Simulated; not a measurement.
## Ta$_{3}$Se: settings compared

Run with:

```bash
dft run input.yaml --threads 1 --pin off --max-ram 2560MiB --backend cpu --events-out ev --progress --plain --runs-dir out
```

Input:

```yaml
crystal:
  lattice:
    - [5.224732, 0.0, 0.0]
    - [0.0, 5.224732, 0.0]
    - [0.0, 0.0, 5.224732]
  atoms:
    - { symbol: Ta, position: [0.25, 0.0, 0.5] }
    - { symbol: Ta, position: [0.5, 0.75, 0.0] }
    - { symbol: Ta, position: [0.75, 0.0, 0.5] }
    - { symbol: Ta, position: [0.5, 0.25, 0.0] }
    - { symbol: Ta, position: [0.0, 0.5, 0.75] }
    - { symbol: Ta, position: [0.0, 0.5, 0.25] }
    - { symbol: Se, position: [0.0, 0.0, 0.0] }
    - { symbol: Se, position: [0.5, 0.5, 0.5] }
  symmetry: { tolerance: 0.0003 }
kpoints:
  mp_grid: { grid: [4, 4, 4], shift: [0, 0, 0] }
magnetization:
  spin_polarized: false
scf:
  occupations: { method: tetrahedron }
hamiltonian:
  pseudopotentials: { kind: paw }
  xc: r2scan
basis:
  ecutwfc: 500
output:
  forces: true
  stress: true
  eigenvalues: true
```

Origin of the cell: a known structure type with other elements, at an estimated volume, so it need not be a known compound.

Output of this run (shortened):

```
Warning: output.forces, output.stress, relax.cell or npt_langevin: where a Kohn–Sham band that disperses or a degenerate level is filled in part under the method tetrahedron, the forces or th […]
band count auto-derived: 67 (N_el = 110.0; filled up to band 55; 66 by the electrons, moments and atoms)
Pseudopotentials: kind: paw
Pseudopotential: Ta, paw, valence charge 13, recommended cutoff 500 eV (meta_gga), Ta.paw
Pseudopotential: Se, paw, valence charge 16, recommended cutoff 500 eV (meta_gga), Se.paw
Functional definition: r2SCAN
  exchange = r2scan_x(k0 = k0, k1 = k1, a1 = a1)
  correlation = r2scan_c
Crystal: 8 atoms, lattice volume = 142.624 Å³
Basis set: ecut = 500 eV, 3695 PW (Γ), exchange–correlation on 160×160×160 points (64 copies of the dense FFT grid, shifted against one another)
Bands: 67, of which v1, the nominal top of the filled ones, is band 55 counted from 1 (54 counted from 0)
[… 9 lines left out …]
Initial density: superposition of atomic densities (neutral atoms: chi_scale 0, normalization atom), corrected by the library's trained network
Functional: x = r2scan, c = r2scan; τ floored in thin density (d = 2e-4 eV/Å³)
SCF iter   1: F=—  HF=-70621.614962 eV  Δρ=8.87e-3  dr2=4.54e-2  dr2_τ=1.15e-1  defer=10
SCF iter   2: F=—  HF=-70621.803199 eV  Δρ=6.20e-3  dr2=2.45e-2  dr2_τ=1.82e-3  defer=33
SCF iter   3: F=—  HF=-70621.816475 eV  Δρ=8.72e-4  dr2=8.73e-4  dr2_τ=1.41e-4  defer=33
SCF iter   4: F=—  HF=-70621.816685 eV  Δρ=4.00e-4  dr2=1.37e-4  dr2_τ=9.51e-6  defer=33
SCF iter   5: F=—  HF=-70621.816667 eV  Δρ=1.29e-4  dr2=2.16e-5  dr2_τ=1.74e-6  defer=33
SCF iter   6: F=—  HF=-70621.816668 eV  Δρ=4.36e-5  dr2=2.42e-6  dr2_τ=7.12e-8  defer=33
SCF iter   7: F=-70621.816665 eV  HF=-70621.816665 eV  Δρ=7.97e-6  dr2=7.53e-8  dr2_τ=2.73e-9
SCF 1 converged in 7 iterations: F = -70621.816665 eV  dr2 = 7.53e-8
SCF converged after 7 iterations
Stability not checked: this state was not tested for a lower state beside it, because cold or Methfessel-Paxton smearing, or corrected tetrahedra, fill the levels in a way that the test cannot read (fill_not_monotonic; […]
Free energy (F): -70621.816665 eV
Harris-Foulkes:  -70621.816665 eV  (|F-HF|=9.90e-9)
Internal energy: -70621.798306 eV  (E = F + TS)
E sigma→0 (E₀):  -70621.816665 eV
Entropy (-TS):   -0.018359 eV (-2.295 meV/atom)
Fermi energy:    18.426430 eV
--- Per-component energies (eV) ---
  E_band       = -1306.502835
  E_kinetic    = 2440.195157
  E_local      = -7286.629953  (includes V_loc(G=0)·N_el)
  E_nonlocal   = -1093.327996
  E_hartree    = 3209.579578
  E_xc         = -1423.017819
  E_vxc        = -1544.934677  (∫ρ·V_xc dr)
  E_paw        = -54393.607608  (= ΣΔE_a)
  E_vpaw       = -319.044702  (= ΣTr[D̂ρ^β])
  E_aug_tail   = 0.000080  (compensation charges beyond the density's cutoff)
  E_vtau       = 78.083235  (kinetic-family band-sum trace: ∫τ·v_τ [+ j·A + Jᵃ·Aᵃ] dr)
  E_ewald      = -12066.922523
  E_core_change = -8.067222  (= ΣΔE_core)
  E_smearing   = -0.018359  (= −TS)
  Σ components = -70621.816665   (vs F -70621.816665, Δ=0.00e0)
--- Forces (eV/Å), atoms counted from 1 ---
[… 3 lines left out …]
  atom   4  Ta    -0.000000    -0.000000     0.000000
  atom   5  Ta    -0.000000     0.000000     0.000000
  atom   6  Ta    -0.000000     0.000000     0.000000
  atom   7  Se     0.000000    -0.000000    -0.000000
  atom   8  Se     0.000000    -0.000000     0.000000
  max |Σ_I F_I| component: 1.50e-17 eV/Å
--- Stress (GPa, compression-positive) ---
       -6.593827      -0.000000       0.000000
        0.000000      -6.593827       0.000000
        0.000000       0.000000      -6.593827
  P = ⅓ Tr σ = -6.5938 GPa (-65.938 kbar)
```

The same input was run again with these changes:

1. `scf.algorithm` default → density_mixing
2. `hamiltonian.dispersion` default → d3bjatm
3. `hamiltonian.xc` r2scan → revpbe; `crystal.symmetry` { tolerance: 0.0003 } → { detect: false }; `scf.mixing.algorithm` default → anderson; `scf.mixing.beta` default → 0.5
4. `scf.mixing` default → { algorithm: broyden, beta: 1.0, ndim: 1, preconditioner: none }; `scf.max_iter` default → 75

```tsv
run	end	SCF iterations	P (GPa)	max force component (eV/Å)	moment (μB)	ΔE(σ→0) (meV/atom)
base	converged	7	-6.59	0.000	–	0
1	converged	7	-6.59	0.000	–	0.00
2	converged	7	-8.25	0.000	–	–
3	converged	7	-1.22	0.000	–	–
4	converged	11	-6.59	0.000	–	0.00
```

Energies are compared only where functional, datasets, charge and starting cell are the same.

Caveats of the base run: forces and stress under tetrahedra may miss the slope of the energy; no moments, though an odd count or open d shells may carry them; no spin-orbit coupling, though heavy elements are present; the k mesh is coarse if the cell is a metal.

Run 3: forces of this functional can be a tenth off on datasets made under PBE.

Time of the base run: 7 s on 1 thread of AMD EPYC 9R14 (Zen 4), with other jobs on the host, peak memory 0.77 GiB, from the program's own first density.
